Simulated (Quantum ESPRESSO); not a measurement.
Band energies of SiO₂

```xyz
6
Lattice="0.0000 3.6994 3.6994 3.6994 0.0000 3.6994 3.6994 3.6994 0.0000" Properties=species:S:1:pos:R:3 pbc="T T T"
O      2.7745     2.7745     4.6242
O      2.7745     4.6242     2.7745
O      4.6242     4.6242     4.6242
O      4.6242     2.7745     2.7745
Si     5.5490     5.5490     5.5490
Si     3.6994     3.6994     3.6994
```

PBEsol (pw.x of Quantum ESPRESSO, ONCV potentials, no spin-orbit coupling); path ΓXWKΓLUWLK,UX; energies in eV from the valence-band maximum.

```
k (1/Å)  point  band 12  band 13  band 14  band 15  band 16  band 17  band 18  band 19
-------  -----  -------  -------  -------  -------  -------  -------  -------  -------
0.00         Γ    -2.09    -2.09    -0.01    -0.01    -0.01     5.57     8.65     8.65
0.21              -2.13    -2.13    -0.13    -0.12    -0.12     5.85     8.70     8.90
0.64              -2.42    -1.91    -0.94    -0.60    -0.60     7.56     8.78    10.20
0.85         X    -2.50    -1.45    -1.45    -0.68    -0.68     8.41     8.41    10.59
1.06              -2.34    -1.45    -1.45    -0.74    -0.74     8.56     8.56     9.96
1.27         W    -2.20    -1.45    -1.45    -0.81    -0.81     8.84     8.84     9.44
1.27         K    -1.97    -1.62    -1.23    -1.13    -0.50     8.64     8.71     9.10
1.45              -1.78    -1.61    -1.50    -0.96    -0.34     8.05     8.91     8.93
1.81              -2.15    -2.01    -0.53    -0.33    -0.09     6.32     8.78     8.98
1.99              -2.11    -2.07    -0.16    -0.09    -0.03     5.77     8.68     8.79
2.17         Γ    -2.09    -2.09    -0.01    -0.01    -0.01     5.57     8.65     8.65
2.36              -2.08    -2.08    -0.14    -0.14     0.00     5.78     8.65     8.84
2.73              -2.04    -2.04    -0.84    -0.84     0.00     7.09     8.45     9.08
2.91         L    -2.01    -2.01    -1.01    -1.01     0.00     7.70     8.26     8.61
3.26              -1.78    -1.78    -1.29    -1.09    -0.34     8.40     8.55     8.86
3.43         U    -1.97    -1.62    -1.23    -1.13    -0.50     8.64     8.71     9.10
3.43         W    -2.20    -1.45    -1.45    -0.81    -0.81     8.84     8.84     9.44
3.58              -2.00    -1.52    -1.43    -0.99    -0.55     8.67     8.78     9.00
3.88              -1.96    -1.91    -1.10    -1.02    -0.08     7.86     8.32     8.67
4.03         L    -2.01    -2.01    -1.01    -1.01     0.00     7.70     8.26     8.61
4.13              -1.99    -1.96    -1.05    -1.01    -0.04     7.78     8.29     8.64
4.24              -1.91    -1.86    -1.17    -1.03    -0.15     8.00     8.36     8.73
4.45              -1.83    -1.71    -1.26    -1.14    -0.42     8.54     8.73     8.87
4.55         K    -1.97    -1.62    -1.23    -1.13    -0.50     8.64     8.71     9.10
4.55         U    -1.97    -1.62    -1.23    -1.13    -0.50     8.64     8.71     9.10
4.85         X    -2.50    -1.45    -1.45    -0.68    -0.68     8.41     8.41    10.59
```

The PBEsol gap is 5.57 eV and nearly direct: the edges lie at L and Γ, the smallest direct gap within 0.02 eV of it. Another valence extremum on the path lies within 0.02 eV, too close to call.

Geometry of the Materials Project entry, not relaxed at this level.

This is not the ordinary phase of the substance.
